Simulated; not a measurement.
A run. Input:

Input:
```yaml
crystal:
  lattice:
    - [2.8167341137, 1.6262421988, 4.7275095587]
    - [-2.8167341137, 1.6262421988, 4.7275095587]
    - [0.0, -3.2524843976, 4.7275095587]
  atoms:
    - { symbol: Y, position: [0.5213935372, 0.5213935372, 0.5213935372] }
    - { symbol: Y, position: [0.0213935372, 0.0213935372, 0.0213935372] }
    - { symbol: Ta, position: [0.7925529021, 0.7925529021, 0.7925529021] }
    - { symbol: Ta, position: [0.2925529021, 0.2925529021, 0.2925529021] }
    - { symbol: N, position: [0.9608179247, 0.1412876843, 0.5656379517] }
    - { symbol: N, position: [0.5656379517, 0.9608179247, 0.1412876843] }
    - { symbol: N, position: [0.1412876843, 0.5656379517, 0.9608179247] }
    - { symbol: N, position: [0.0656379517, 0.6412876843, 0.4608179247] }
    - { symbol: N, position: [0.6412876843, 0.4608179247, 0.0656379517] }
    - { symbol: N, position: [0.4608179247, 0.0656379517, 0.6412876843] }
kpoints:
  mp_grid: { grid: [9, 9, 9] }
  band_path:
    path:
      - [[0.0, 0.0, 0.0], [0.5, 0.5, 0.5], [0.7544447128, 0.2455552872, 0.5]]  # Γ-T-H_2
      - [[0.5, -0.2455552872, 0.2455552872], [0.5, 0.0, 0.0], [0.0, 0.0, 0.0], [0.3727776436, -0.3727776436, 0.0]]  # H_0-L-Γ-S_0
      - [[0.6272223564, 0.0, 0.3727776436], [0.5, 0.0, 0.5], [0.0, 0.0, 0.0]]  # S_2-F-Γ
    npoints: 16
basis: { xc_grid: 2 }
hamiltonian:
  xc: pbe
  pseudopotentials: { paw: { folder: ./paw }, kind: paw }
scf:
  n_extra_bands: 20
  convergence: { dr2_threshold: 0.0000000001 }
  occupations: { method: gaussian, width: 0.05 }
checkpoint: { write: metal.run }
output:
  forces: true
  stress: true
  eigenvalues: true
  cutoff_correction: 700 eV
  dos:
    e_range: [-15.0, 12.0]
    de: 0.05
    nscf_kmesh: { grid: [14, 14, 14] }
    projected: { site_lists: { cell: [N, Ta, Y] } }
```

Output (shortened):

```
Pseudopotential: Y, paw, valence charge 11
Pseudopotential: Ta, paw, valence charge 13
Pseudopotential: N, paw, valence charge 5
Functional definition: PBE
Crystal: 10 atoms, lattice volume = 129.932 Å³
Basis set: ecut = 420 eV, 2559 PW (Γ), exchange–correlation on 80×80×80 points (8 copies of the dense FFT grid, shifted against one another)
Bands: 59, of which v1, the nominal top of the filled ones, is band 39 counted from 1 (38 counted from 0)
Symmetry: 6 space group operations
Space group: R3c (ITA 161), of the structure as read, at distance tolerance 5.1e-5 Å
k-points: 85 of 729 (time reversal used)
SCF iter   1: F=—  HF=-29880.185450 eV  |F-HF|=—  |Δ(HF+E_count)|=         —  Δρ=8.09e-2  dr2=9.56e0  ethr=3.10e-3  ⟨swp⟩=5.0  Hψ=18000  notcnv=0  defer=327
preconditioner: auto → Kerker (q_TF=auto, 2.506 Å⁻¹)
SCF iter   2: F=—  HF=-29878.560917 eV  |F-HF|=—  |Δ(HF+E_count)|=    1.62e0  Δρ=4.28e-2  dr2=2.71e0  ethr=3.10e-3  ⟨swp⟩=2.0  Hψ=7632  notcnv=0  defer=1066
SCF iter   3: F=—  HF=-29878.046327 eV  |F-HF|=—  |Δ(HF+E_count)|=   5.15e-1  Δρ=8.06e-3  dr2=9.13e-2  ethr=3.10e-3  ⟨swp⟩=2.0  Hψ=6342  notcnv=0  defer=1066
SCF iter   4: F=—  HF=-29878.049697 eV  |F-HF|=—  |Δ(HF+E_count)|=   3.37e-3  Δρ=1.94e-3  dr2=1.02e-2  ethr=1.17e-4  ⟨swp⟩=2.9  Hψ=7099  notcnv=0  defer=1069
SCF iter   5: F=—  HF=-29878.050555 eV  |F-HF|=—  |Δ(HF+E_count)|=   8.58e-4  Δρ=5.42e-4  dr2=6.06e-4  ethr=1.31e-5  ⟨swp⟩=2.0  Hψ=6362  notcnv=0  defer=1069
SCF iter   6: F=—  HF=-29878.050539 eV  |F-HF|=—  |Δ(HF+E_count)|=   1.59e-5  Δρ=1.03e-4  dr2=1.50e-5  ethr=7.77e-7  ⟨swp⟩=2.2  Hψ=5838  notcnv=0  defer=1069
SCF iter   7: F=—  HF=-29878.050553 eV  |F-HF|=—  |Δ(HF+E_count)|=   1.42e-5  Δρ=3.36e-5  dr2=1.89e-6  ethr=1.92e-8  ⟨swp⟩=2.3  Hψ=6522  notcnv=0  defer=1069
SCF iter   8: F=—  HF=-29878.050553 eV  |F-HF|=—  |Δ(HF+E_count)|=   1.73e-7  Δρ=6.94e-6  dr2=6.43e-8  ethr=2.42e-9  ⟨swp⟩=2.3  Hψ=6909  notcnv=0  defer=1069
SCF iter  11: F=-29878.050553 eV  HF=-29878.050553 eV  |F-HF|=7.28e-12  |Δ(HF+E_count)|=  6.55e-11  Δρ=7.98e-8  dr2=1.08e-11  ethr=1.00e-12  ⟨swp⟩=11.7  Hψ=23018  notcnv=0
SCF 1 converged in 11 iterations: F = -29878.050553 eV  dr2 = 1.08e-11
NSCF: frozen V_eff on 115 k-points
NSCF: frozen V_eff on 288 k-points
SCF converged after 11 iterations
Free energy (F): -29878.050553 eV
Harris-Foulkes:  -29878.050553 eV  (|F-HF|=7.28e-12)
Internal energy: -29878.037345 eV  (E = F + TS)
E sigma→0 (E₀):  -29878.043949 eV
Entropy (-TS):   -0.013208 eV (-1.321 meV/atom)
Estimated correction to a cutoff of 700 eV: -0.017790 eV
Fermi energy:    11.752991 eV
--- Per-component energies (eV) ---
  E_band       = -406.640097
  E_kinetic    = 2174.156709
  E_local      = -3417.020679  (includes V_loc(G=0)·N_el)
  E_nonlocal   = 243.908573
  E_hartree    = 1161.053915
  E_xc         = -1355.896473
  E_vxc        = -1329.235724  (∫ρ·V_xc dr)
  E_paw        = -23006.362464  (= ΣΔE_a)
  E_vpaw       = -400.562247  (= ΣTr[D̂ρ^β])
  E_aug_tail   = 0.005471  (compensation charges beyond the density's cutoff)
  E_ewald      = -5677.882398
  E_smearing   = -0.013208  (= −TS)
  E_closure    =  0.000000  (closes the sum)
  Σ components = -29878.050553   (vs F -29878.050553, Δ=0.00e0)
  [band-id]    e_kinetic+e_local+e_nonlocal+2·e_hartree+e_vxc+e_vpaw+e_augmentation_tail = -406.640067   (vs E_band -406.640097, Δ=2.97e-5)
--- Forces (eV/Å), atoms counted from 1 ---
  atom   1  Y      0.00000000     0.00000000    -0.00037691
  atom   2  Y      0.00000000     0.00000000    -0.00037691
  atom   3  Ta     0.00000000     0.00000000    -0.00769530
  atom   4  Ta     0.00000000     0.00000000    -0.00769530
  atom   5  N     -0.00148416     0.00185992     0.00269098
  atom   6  N     -0.00086866    -0.00221528     0.00269098
  atom   7  N      0.00235282     0.00035536     0.00269098
  atom   8  N     -0.00235282     0.00035536     0.00269098
  atom   9  N      0.00148416     0.00185992     0.00269098
  atom  10  N      0.00086866    -0.00221528     0.00269098
  max |Σ_I F_I| component: 1.46e-6 eV/Å
--- Stress (GPa, compression-positive) ---
       -0.000226       0.000000       0.000000
        0.000000      -0.000226       0.000000
        0.000000       0.000000      -0.003906
  P = ⅓ Tr σ = -0.0015 GPa (-0.015 kbar)
--- Band table (eV; the first three rows and the last of 85) ---
  k-point 0: bands = ["-55.4762", "-55.4747", "-29.2447", "-29.2252", "-22.0724", "-22.0724", "-22.0722", "-22.0285", "-22.0285", "-22.0260", "-9.4449", "-9.4254", "-9.4254", "-9.3023", "-9.2712", "-9.2712", "-2.5334", "-0.9397", "-0.9397", "-0.1742", …
  k-point 1: bands = ["-55.4761", "-55.4748", "-29.2441", "-29.2258", "-22.0717", "-22.0711", "-22.0703", "-22.0299", "-22.0297", "-22.0273", "-9.4432", "-9.4212", "-9.4185", "-9.3112", "-9.2769", "-9.2762", "-2.4529", "-0.9255", "-0.9200", "-0.2444", …
  k-point 2: bands = ["-55.4760", "-55.4749", "-29.2425", "-29.2275", "-22.0684", "-22.0674", "-22.0660", "-22.0338", "-22.0333", "-22.0311", "-9.4371", "-9.4092", "-9.4016", "-9.3351", "-9.2910", "-9.2906", "-2.2256", "-0.8826", "-0.8628", "-0.4290", …
  k-point 84: bands = ["-55.4755", "-55.4754", "-29.2356", "-29.2346", "-22.0630", "-22.0557", "-22.0540", "-22.0458", "-22.0446", "-22.0369", "-9.4265", "-9.4075", "-9.3686", "-9.3483", "-9.3315", "-9.3079", "-1.4712", "-1.3420", "-0.6763", "-0.6269", …
```

Cost: very roughly 5 core-minutes on shared cores.

The start of the workflow was typed in or built on a structure type; neither database checked (COD, Materials Project) lists it. Its standing as an ambient phase is unchecked. The cell was relaxed with PBE under the symmetry of its start; its stability against distortions is not shown here. The run is not spin-polarised. Spin–orbit coupling is left out wherever it is not named.

Potentials: the earlier of the program's two PAW sets.

The program is a plane-wave DFT code.
